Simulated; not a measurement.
Au as a free-standing sheet: computed properties

Au:
```
CELL_PARAMETERS angstrom
      2.74089     0.00000     0.00000
     -1.37044     2.37368     0.00000
      0.00000     0.00000    26.00000
ATOMIC_POSITIONS crystal
  Au 0.00000 0.00000 0.50000
```
The layer is periodic in x and y and isolated along z.

Method: PBE in a plane-wave PAW code. Lattice and atoms are relaxed at this level; other levels are named.

**Structure**

```
Quantity                                     Value
-------------------------------------  -----------
In-plane lattice                       a = 2.741 Å
Distance between the outermost nuclei       0.00 Å
```

**Electronic structure**

```
Item                             Value
----------------------------  --------
Electronic character          metallic
Work function                  5.50 eV
Gap with spin–orbit coupling      none
```

Space group P6/mmm (flat triangular-type). The layer was typed in or built on a layer type; whether it exists free-standing was not checked. It is flat by the symmetry kept. Symmetry was held in the PBE relaxation; whether a distortion lowers the energy is not shown. Spin–orbit coupling is left out wherever it is not named.

Potentials: the later of the program's two PAW sets.
